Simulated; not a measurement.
Task: NbAs in space group I4_1md (No. 109; Nb on 4a, As on 4a) is relaxed with plane-wave PAW PBE. What lattice parameters of the conventional cell result?

Result: a = 3.473 Å, c = 11.750 Å.

Task: Give the free coordinates with the occupied sites.

Result: In one choice of origin and axes:

```json
[
 {"atom": "Nb", "site": "4a", "symmetry": "2mm.", "x": "0.0000", "y": "0.0000", "z": "0.7489"},
 {"atom": "As", "site": "4a", "symmetry": "2mm.", "x": "0.0000", "y": "0.0000", "z": "0.1671"}
]
```

Task: Is it a metal or does it have a gap at this level?

Result: No gap at this level.

The PBE relaxation kept the symmetry of its start. No spin polarisation was allowed. A small band overlap can be real or an error of a semilocal functional. Spin–orbit coupling is left out wherever it is not named.

Potentials: the later of the program's two PAW sets.
